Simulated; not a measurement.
## How far is this MgZnO4 from the hull?

Level of theory: DFT PBE, scalar-relativistic, plane waves, PAW. All cells share a 420 eV cutoff and Γ-centred k meshes spaced at most about 0.3 Å⁻¹ (about 0.25 or finer for metals, 2π included). Spin is collinear in cells that carry moments; the others ran without spin or lost their moments.

Energies over the elements count from the elements' standard structures at the same level (O₂ as a molecule), with no fitted energy shifts.

Temperature and zero-point effects are left out. The magnetic state reached may not be the lowest.

The competitors are the elements and 18 reference phases of this chemical system (from databases or known types, among them Mg15Zn, Mg2Zn, Mg2Zn11, Mg2ZnO3, Mg3Zn, Mg3ZnO4, Mg5Zn, MgO), relaxed at the same level; some compounds that the Crystallography Open Database lists (Mg21Zn25, Mg4Zn7) aren't among them, so the margin is a lower bound.

The candidate was reached from: TaCrO4 type (Cmmm).

```
Mg Zn O
1.0
     3.24139   -3.42281    0.00000
     3.24139    3.42281    0.00000
     0.00000    0.00000    3.17035
Mg Zn O
1 1 4
Direct
  0.50000 0.50000 0.50000
  0.00000 0.00000 0.00000
  0.29680 0.29680 0.00000
  0.70320 0.70320 0.00000
  0.80165 0.19835 0.50000
  0.19835 0.80165 0.50000
```

Q: Into what would it decompose?

A: Its formation energy is -0.649 eV/atom. The lowest competing mixture at this composition is this:

```json
{"phase": "O₂ gas", "space group": "-", "source": "element", "share of atoms": "0.3333", "ΔE_f (eV/atom)": "0.000"}
{"phase": "MgO", "space group": "Fm-3m (No. 225)", "source": "Materials Project", "share of atoms": "0.3333", "ΔE_f (eV/atom)": "-2.685"}
{"phase": "ZnO", "space group": "P6_3mc (No. 186)", "source": "COD", "share of atoms": "0.3333", "ΔE_f (eV/atom)": "-1.424"}
```

The mixture lies at -1.370 eV/atom, and the candidate lies at least 0.72 eV/atom above it. The candidate matches no cell in the subsets of the Crystallography Open Database and the Materials Project at hand. Such a cell could exist only far from equilibrium. It carries parallel moments up to 0.9 μB.
